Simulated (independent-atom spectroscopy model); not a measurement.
LuSi₂Cu₂: microprobe k-ratios

Material: LuSi₂Cu₂, density 7.927 g/cm³ (from a DFT-relaxed cell). k-ratios are calculated against notional pure-element standards by Monte Carlo with 8000 tracks; absorption is included, secondary fluorescence is not, and H to Be give no line.

Beam 15 keV at normal incidence, take-off angle 52.5°.

```csv
line,mass share (%),k-ratio,k / mass fraction,escaping fraction,mean depth (nm)
Lu Lα,48.8,0.415,0.85,0.98,140
Si Kα,15.7,0.115,0.73,0.56,220
Cu Kα,35.5,0.378,1.07,0.99,140
```

Run: 0.61 s of CPU time on 1 thread of Intel(R) Xeon(R) Processor @ 2.60GHz (shared host), peak memory 0.87 GiB. The time includes the standards where they had not yet been cached.
